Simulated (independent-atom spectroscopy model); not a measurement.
Photoelectron survey of Sm₂SeO₂

Material: Sm₂SeO₂, density 7.447 g/cm³ (from a cell in the Crystallography Open Database). Peak areas are calculated for a homogeneous solid (computed cross sections, dipole angular factors, TPP-2M paths, tabulated binding energies of the elements, no chemical shifts). The TPP-2M gap parameter is set to 0, which shortens the paths if the solid is an insulator. Listed are full shells bound by more than 14 eV, with kinetic energy above 150 eV and area above 1 % of the strongest (a doublet is listed only if both partners pass the cuts on binding and kinetic energy, and then whole if its stronger partner passes 1 %); Auger lines and the 2s levels of N, O and F are left out, and shallow levels are bands in real solids.

Input settings:

```yaml
task: "xps"
elements: ["Sm", "Se", "O"]
counts: [2, 1, 2]
density: 7.447   # g/cm^3
photon_energy: 1486.7   # eV
source_analyser_angle: 54.7   # deg
valence_electrons: 36
tpp_gap_parameter: 0.0   # eV
```

Conditions: photon energy 1486.7 eV, 54.7° between source and analyser.

| binding energy (eV) | assignment | relative intensity |
| --- | --- | --- |
| 21.3 | Sm 5p | 4.7 |
| 37.4 | Sm 5s | 1.6 |
| 54.6 | Se 3d5/2 | 4.1 |
| 55.5 | Se 3d3/2 | 2.8 |
| 129.0 | Sm 4d | 53.6 |
| 160.7 | Se 3p3/2 | 8.6 |
| 166.5 | Se 3p1/2 | 4.5 |
| 229.6 | Se 3s | 4.0 |
| 247.4 | Sm 4p3/2 | 19.7 |
| 265.6 | Sm 4p1/2 | 9.1 |
| 347.2 | Sm 4s | 7.4 |
| 532.0 | O 1s | 13.1 |
| 1083.4 | Sm 3d5/2 | 100.0 |
| 1110.9 | Sm 3d3/2 | 66.2 |

**Question.** How do the shares of the listed intensity compare with the atomic fractions?

**Answer.** Sm: 87.6 % of the intensity, 40.0 % of the atoms; Se: 8.0 % of the intensity, 20.0 % of the atoms; O: 4.4 % of the intensity, 40.0 % of the atoms. Subshell cross sections and mean free paths differ from peak to peak.
